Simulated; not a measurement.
MgSe (rock salt, space group No. 225), a = b = c = 5.4498 Å, α = β = γ = 90.00°; the cell used has 2 atoms.

This is the PBEsol-relaxed structure.

Q: All from PBEsol in a plane-wave PAW code, unless another level is named. Estimate the HSE06 gap on the PBEsol cell.

A: 2.68 eV.

Q: Predict the hole effective mass, band 2 of 3 at the edge.

A: 0.78 along [100], 0.78 along [110], 2.1 along [111] (mₑ).

Q: What about the electron effective mass?

A: 0.23, 0.23, 0.49 mₑ (principal values).

Q: Next, the band gap?

A: 1.78 eV (indirect).

Q: And the conduction-band minimum?

A: at X (3 equivalent valleys).

Space group Fm-3m (rock salt). The cell was relaxed with PBEsol under the symmetry of its start. Scalar-relativistic: spin–orbit coupling is off unless named, which matters more the heavier the elements.

Potentials: the later of the program's two PAW sets.
